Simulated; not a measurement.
A run. Input:

Input:
```yaml
crystal:
  lattice:
    - [2.988683805, 0.0, 0.0]
    - [0.0, 2.988683805, 0.0]
    - [0.0, 0.0, 2.988683805]
  atoms:
    - { symbol: Ti, position: [0.0, 0.0, 0.0], spin: ... }
    - { symbol: Co, position: [0.5, 0.5, 0.5], spin: ... }
kpoints:
  mp_grid: { grid: [24, 24, 24] }
hamiltonian:
  xc: r2scan
  pseudopotentials: { kind: paw }
magnetization: { spin_polarized: true }
scf:
  occupations: { method: fermi_dirac, width: 0.1 }
elastic: { mode: relaxed_ion, stencil: two_point, amplitude: 0.005, f_tol: 0.0005 }
```

Output (shortened):

```
Pseudopotential: Ti, paw, valence charge 12
Pseudopotential: Co, paw, valence charge 17
Functional definition: r2SCAN
a single point of the input's cell can leave the moments in the input for a lower state (scf.lower_state_search) …
Crystal: 2 atoms, lattice volume = 26.696 Å³
Basis set: ecut = 500 eV, 691 PW (Γ), exchange–correlation on 96×96×96 points (64 copies of the dense FFT grid, shifted against one another)
Bands: 20, of which v1, the nominal top of the filled ones, is band 15 counted from 1 (14 counted from 0)
Symmetry: 48 space group operations
Space group: Pm-3m (ITA 221), of the structure as read, at distance tolerance 3.0e-5 Å
k-points: 455 of 13824
SCF 1 converged in 13 iterations: F = -7636.778154 eV  dr2 = 1.29e-8
a single point of the input's cell can leave the moments in the input for a lower state (scf.lower_state_search) …
Crystal: 2 atoms, lattice volume = 26.696 Å³
Stability of the state it starts from, as read at its close in the collinear treatment (another_mixer)
This step starts from the density that it was given
SCF 2 converged in 15 iterations: F = -7636.778154 eV  dr2 = 1.61e-14
Crystal: 2 atoms, lattice volume = 26.696 Å³
SCF 3 converged in 3 iterations: F = -7636.778154 eV  dr2 = 1.84e-16
Crystal: 2 atoms, lattice volume = 26.562 Å³
Symmetry: 16 space group operations
k-points: 1183 of 13824
SCF 4 converged in 17 iterations: F = -7636.777700 eV  dr2 = 1.07e-14
Crystal: 2 atoms, lattice volume = 26.829 Å³
SCF 5 converged in 14 iterations: F = -7636.777462 eV  dr2 = 1.99e-15
Crystal: 2 atoms, lattice volume = 26.695 Å³
Symmetry: 8 space group operations
k-points: 2041 of 13824
SCF 6 converged in 15 iterations: F = -7636.777965 eV  dr2 = 5.92e-15
Crystal: 2 atoms, lattice volume = 26.695 Å³
SCF 7 converged in 13 iterations: F = -7636.777965 eV  dr2 = 4.56e-15
SCF converged after 3 iterations
Stability not checked (another_mixer)
Magnetization: 0.8942 μB (14.9471 up, 14.0529 down)
Absolute magnetization: 1.9132 μB (∫|ρ↑−ρ↓|, with the PAW one-centre terms)
Spin contamination: 0.3082 ħ² per cell (⟨S²⟩ above its minimum at these occupations)
Per-site moments (μB) at R_I (Å): [(-0.2589236914180964, 1.0676638908412692), (1.3972157623669945, 1.0676638908412692)]
Free energy (F): -7636.778154 eV
Harris-Foulkes:  -7636.778154 eV  (|F-HF|=1.82e-12)
Internal energy: -7636.737869 eV  (E = F + TS)
E sigma→0 (E₀):  -7636.758011 eV
Entropy (-TS):   -0.040285 eV (-20.143 meV/atom)
Fermi energy:    16.543032 eV
--- Per-component energies (eV) ---
  E_band       = -444.491892
  E_kinetic    = 729.260548
  E_local      = -3886.298836  (includes V_loc(G=0)·N_el)
  E_nonlocal   = 461.001003
  E_hartree    = 1639.813231
  E_xc         = -251.749313
  E_vxc        = -364.595274  (∫ρ·V_xc dr)
  E_paw        = -2580.395624  (= ΣΔE_a)
  E_vpaw       = -687.522601  (= ΣTr[D̂ρ^β])
  E_aug_tail   = 0.000127  (compensation charges beyond the density's cutoff)
  E_vtau       = 24.036680  (kinetic-family band-sum trace: ∫τ·v_τ [+ j·A + Jᵃ·Aᵃ] dr)
  E_ewald      = -3747.820341
  E_core_change = -0.548663  (= ΣΔE_core)
  E_smearing   = -0.040285  (= −TS)
  E_closure    = 0.000000  (closes the sum)
  Σ components = -7636.778154   (vs F -7636.778154, Δ=0.00e0)
--- Forces (eV/Å), atoms counted from 1 ---
  atom   1  Ti     0.00000000     0.00000000     0.00000000
  atom   2  Co     0.00000000     0.00000000     0.00000000
  max |Σ_I F_I| component: 0.0 eV/Å
--- Stress (GPa, compression-positive) ---
       -0.149110       0.000000       0.000000
        0.000000      -0.149110       0.000000
        0.000000       0.000000      -0.149110
  P = ⅓ Tr σ = -0.1491 GPa (-1.491 kbar)
--- Band table (eV; the first three rows and the last of 910) ---
  k-point 0 ↑: bands = ["-83.3768", "-45.1764", "-45.1764", "-45.1764", "-42.7879", "-17.8290", "-17.8290", "-17.8290", "8.5562", "11.8157", "11.8157", "14.1944", "14.1944", "14.1944", "17.0959", "17.0959", "19.4573", "19.4573", "19.4573", "25.7533"]
  k-point 1 ↑: bands = ["-83.3768", "-45.1769", "-45.1764", "-45.1764", "-42.7872", "-17.8343", "-17.8286", "-17.8286", "8.5919", "11.8274", "11.8304", "14.1913", "14.1913", "14.1992", "17.0840", "17.1010", "19.4074", "19.4074", "19.4512", "25.5676"]
  k-point 2 ↑: bands = ["-83.3767", "-45.1785", "-45.1763", "-45.1763", "-42.7852", "-17.8496", "-17.8276", "-17.8276", "8.6986", "11.8620", "11.8738", "14.1822", "14.1822", "14.2134", "17.0485", "17.1138", "19.2670", "19.2670", "19.4335", "25.0732"]
  k-point 454 ↓: bands = ["-81.0857", "-42.9897", "-42.9674", "-42.9674", "-42.9674", "-18.3569", "-18.3569", "-18.3569", "13.9914", "13.9914", "13.9914", "14.1918", "14.1918", "14.1918", "17.6572", "17.6572", "19.8066", "19.8066", "24.2000", "25.0049"]
--- Elastic constants: 2 strain directions × 2 members + reference (group order 48) ---
  dense FFT box of the reference and of every strained cell: 24×24×24
  strains applied: 11, 23; error gains: componentwise 1.00 (the most a stress slope's error grows in a printed constant), spectral 1.73 (1 for all six strains …
  C = ∂σ_k/∂η_j (tension-positive GPa; Voigt order 11 22 33 23 13 12):
       274.735    102.636    102.636      0.000      0.000      0.000
       102.636    274.735    102.636      0.000      0.000      0.000
       102.636    102.636    274.735      0.000      0.000      0.000
         0.000      0.000      0.000     90.018      0.000      0.000
         0.000      0.000      0.000      0.000     90.018      0.000
         0.000      0.000      0.000      0.000      0.000     90.018
  reference stress σ⁰ (GPa):      0.149      0.149      0.149      0.000      0.000      0.000
  moduli (Voigt/Reuss/Hill, GPa): K = 160.00/160.00/160.00   G = 88.43/88.39/88.41   E = 223.97   ν = 0.267
  mechanically stable: yes (min eigenvalue of sym C = 90.02 GPa)
  strain η (Voigt 11):  stress-route row diagonal C_11 = 274.73 GPa, energy-path curvature d²(F+E_count+ΔE)/dδ²/Ω₀ = 274.72 GPa
         δ    σ_11 (GPa)             F (eV)   n_scf  n_hpsi   n_pw
    -5.000e-3      -1.2427       -7636.7776999      17  1609455    699   relax 0 steps, max|allowed force component| 0.0 eV/Å
     5.000e-3       1.5046       -7636.7774623      14  1395060    711   relax 0 steps, max|allowed force component| 0.0 eV/Å
  strain η (Voigt 23):  stress-route row diagonal C_44 = 90.02 GPa, energy-path curvature d²(F+E_count+ΔE)/dδ²/Ω₀ = 89.95 GPa
         δ    σ_23 (GPa)             F (eV)   n_scf  n_hpsi   n_pw
    -5.000e-3      -0.4501       -7636.7779649      15  2439044    705   relax 0 steps, max|allowed force component| 0.0 eV/Å
     5.000e-3       0.4501       -7636.7779649      13  2546263    705   relax 0 steps, max|allowed force component| 0.0 eV/Å
```

Cost: around 22 core-minutes (rough) on shared cores.

The r²SCAN relaxation kept the cubic Pm-3m symmetry of its start. The run started spin-polarised. The final state is ferrimagnetic, chosen from 4 collinear starts compared on coarse meshes (ties went to the first, and starts can fall back to one state), not a proven ground state. Other orbital occupations within this spin state were not tried. For itinerant 3d metals, meta-GGAs of the SCAN family and hybrids are commonly reported to give too large moments. As this level gives no gap, shear constants depend on the k-mesh and smearing (Fermi–Dirac, 0.1 eV here).

Potentials: the later of the program's two PAW sets.

The program is a plane-wave DFT code.
